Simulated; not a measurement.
## Formation energy of CsCl-type MgPa

Method: LDA, scalar-relativistic; collinear spin; PAW, 420 eV, Γ-centred 8×8×8 mesh, 0.05 eV Gaussian smearing. The datasets are the program's generated set soft_2.

The cell came from substitution into a structure type; no database entry of this phase was matched, which doesn't show that none exists.

Symmetry: Pm-3m, No. 221, cubic system. The conventional cell has a = 3.590 Å, b = 3.590 Å, c = 3.590 Å, α = 90.00°, β = 90.00°, γ = 90.00°. Pa (site symmetry m-3m) is surrounded by 8 Mg at 3.11 Å. Mg (site symmetry m-3m) has 8 Pa at 3.11 Å as nearest neighbours. (Shells end 15 % past the nearest neighbour.)

The elements were computed in their standard states with the same datasets, cutoff and functional (metals past bismuth relaxed, though not below 94.5 % of their measured volumes, the rest of the way estimated from pressure and bulk modulus). Absolute energies hang on the potentials; compare differences alone.

Energy of the relaxed cell (2 atoms, smearing extrapolated to zero): -15179.214 eV. Elements, in eV/atom: Pa -13278.857, Mg -1901.601.

**Question.** What is the formation energy?

**Answer.** [-15179.214 − (1 × -13278.857 + 1 × -1901.601)] / 2 = 0.62 eV/atom, or 60 kJ per mole of atoms.

The value is for 0 K, without zero-point energy. A positive value means that this structure is unstable even against the elements at this level.

With 23 valence electrons in the calculation's cell and no magnetic order, the bands, two electrons each, can't all be full or empty: band theory demands a metal. (Only strong correlation, outside this picture, could make a Mott insulator of it.)

For elements this heavy, spin–orbit coupling would shift levels and gaps; it isn't included here. The starting moments died out; a magnetic state reached from other starts isn't excluded.

Time and hardware: 5 of the runs behind this (inputs of 2 atoms) took 1 to 1.2 s of wall time each (median 1.1 s), on 4 threads (processor not recorded). The program was a development build.
